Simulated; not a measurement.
K₂O (anti-fluorite, Fm-3m), a = b = c = 6.4781 Å, α = β = γ = 90.00°; the cell used has 3 atoms.

This is the PBE-relaxed structure.

All from plane-wave PAW PBE, unless another level is named. Predict the highest zone-centre frequency (without LO–TO term).

5.58 THz.

Predict the Debye temperature from the elastic constants.

271 K.

Symmetry was held in the PBE relaxation; phonons on a q-mesh show no instability.

Potentials: the later of the program's two PAW sets.
